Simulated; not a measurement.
Structure search for NiGe₂Pt

Level of theory: DFT PBE, scalar-relativistic, plane waves, PAW. Settings: cutoff 420 eV, Γ-centred meshes spaced at most about 0.3 Å⁻¹, and about 0.25 Å⁻¹ or finer for metals (2π included), Gaussian smearing. No spin polarisation.

The zero of energy is the elements' standard structures at the same level; no fitted shifts are applied.

All energies are static (0 K, no zero-point motion). Larger cells and other orderings weren't all tried, so the list isn't exhaustive. The k mesh leaves some 4 meV/atom of noise in the energy of each metallic cell. Spin–orbit coupling, which can matter for Pt, is left out.

Invented guesses were relaxed alike, and ends that match in structure were merged. ΔE counts from the first row. Coordination counts Ge atoms around Ni and Pt (those within 1.25 times the shortest such distance or 1.15 times the sum of covalent radii). The ends were matched against large subsets of the Crystallography Open Database and the Materials Project, so a missing match doesn't prove that a structure is unreported.

```
#                     reached from  type and space group  atoms  Å³/atom  coordination  ΔE (meV/atom)  gap on mesh (eV)  in databases                               checks
1  Ni/Pt ordered on a cell of NiGe       P2_1/m (No. 11)      8     15.3    Ni 6, Pt 6              0              0.00      no match  no imaginary mode on a 1×2×1 q mesh
2  Ni/Pt ordered on a cell of GePt       Pmc2_1 (No. 26)      8     15.3    Ni 6, Pt 6              6              0.00      no match  no imaginary mode on a 2×1×1 q mesh
3  Ni/Pt ordered on a cell of NiGe       Pmn2_1 (No. 31)      8     15.4    Ni 6, Pt 6             19              0.00      no match  no imaginary mode on a 2×1×1 q mesh
```

The first two are tied within the noise. The first: Space group P2_1/m (No. 11), monoclinic, a = 5.513 Å, b = 3.651 Å, c = 6.099 Å, β = 90.0°. Ni is surrounded by 6 Ge at 2.36–2.59 Å, 2 Pt at 2.81–2.85 Å and 2 Ni at 2.99 Å; Ge on its first site is surrounded by 1 Ni at 2.36 Å, 2 Ni at 2.51 Å and 3 Pt at 2.53–2.62 Å; Ge on its second site has 3 Ni at 2.45–2.59 Å, 3 Pt at 2.52–2.65 Å and 2 Ge at 2.87 Å; around Pt lie 6 Ge at 2.52–2.65 Å, 2 Ni at 2.81–2.85 Å and 2 Pt at 3.02 Å. Its energy over the elements is −0.39 eV/atom. It lies below the elements, which doesn't yet make it stable against other compounds or structures. An observed structure of this formula, if there is one, may be missing.

```
Ni Ge Pt
1.0
     5.51304    0.00000    0.00000
     0.00000    3.65111    0.00000
    -0.00518    0.00000    6.09942
Ni Ge Pt
2 4 2
Direct
  0.50407 0.75000 0.30579
  0.49593 0.25000 0.69421
  0.20846 0.75000 0.58447
  0.79154 0.25000 0.41553
  0.67324 0.75000 0.90909
  0.32676 0.25000 0.09091
  0.00014 0.75000 0.19764
  0.99986 0.25000 0.80236
```

The second: Space group Pmc2_1 (No. 26), orthorhombic, a = 3.601 Å, b = 6.055 Å, c = 5.612 Å. Ni has 6 Ge at 2.41–2.54 Å, 2 Ni at 2.88 Å and 2 Pt at 2.92 Å; Ge on its first site has 2 Ni at 2.41–2.46 Å, 4 Pt at 2.57–2.63 Å and 2 Ge at 2.96 Å; around Ge on its second site lie 4 Ni at 2.41–2.54 Å, 1 Pt at 2.47 Å, 1 Pt at 2.79 Å and 2 Ge at 2.96 Å; Pt is surrounded by 5 Ge at 2.47–2.63 Å, 1 Ge at 2.79 Å, 2 Pt at 2.92 Å and 2 Ni at 2.92 Å. Counting Ge atoms around Ni and Pt, the first and the second both have Ni 6, Pt 6. Shaken at random and relaxed again, row 1 came back. Shaken at random and relaxed again, row 2 came back. Shaken at random and relaxed again, row 3 came back. Cells without such a test can be saddle points.

```xyz
8
Lattice="3.6005 0.0000 0.0000 0.0000 6.0553 0.0000 0.0000 0.0000 5.6117" Properties=species:S:1:pos:R:3 pbc="T T T"
Ni    0.0000    5.7380    0.0252
Ni    0.0000    0.3173    2.8311
Ge    0.0000    1.9214    1.0338
Ge    1.8003    0.8586    4.5448
Ge    0.0000    4.1339    3.8396
Ge    1.8003    5.1967    1.7389
Pt    1.8003    3.4357    0.0079
Pt    1.8003    2.6196    2.8138
```
